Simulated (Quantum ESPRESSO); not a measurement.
Electric field gradients in MgBr2 (changed cell)

```xyz
3
Lattice="3.8960 0.0000 0.0000 -1.9480 3.3741 0.0000 0.0000 0.0000 6.2739" Properties=species:S:1:pos:R:3 pbc="T T T"
Mg     0.0000     0.0000     0.0000
Br     0.0000     2.2494     1.4871
Br     1.9480     1.1247     4.7868
```
The cell was made here from a computed Materials Project entry: strained by -2 % along the unique axis and by +1 % across it, atoms relaxed (PBE without dispersion, pw.x of a modified build of Quantum ESPRESSO, symmetry kept). The parent is MgBr2 in P-3m1; whether this form has been observed was not checked. Stability against distortions was not tested. The layers lie 3.3 Å apart; this gap hangs on dispersion, and neither it nor the stacking was checked against the measured crystal.

Convention: |Vzz| is the largest principal value, η_Q = (Vxx − Vyy)/Vzz, |C_Q| = |eQVzz/h|. Cores are frozen. Against all-electron runs on small test molecules, this scheme's |Vzz| missed by −5 % on Br. Mg had no test against all-electron runs.

Quadrupole moments taken as inputs (sizes, barn, from the tables of PySCF and pymatgen): ²⁵Mg 0.199, ⁷⁹Br 0.313.

Problem. What do the calculations give at each independent site (field gradients by a PBE PAW density (pw.x of Quantum ESPRESSO, JTH datasets) with the all-electron reconstruction of Petrilli and co-workers, 20 Ha, k-mesh 7×7×4 through Γ)?

Solution. 
| site | site symmetry | Vzz (a.u.) | η_Q | ∣C_Q∣ (MHz) |
|---|---|---|---|---|
| Mg (atom 1) | -3m | 0.026 | 0.00 | 1.20 (²⁵Mg) |
| Br (atoms 2, 3) | 3m | -0.486 | 0.00 | 35.7 (⁷⁹Br) |
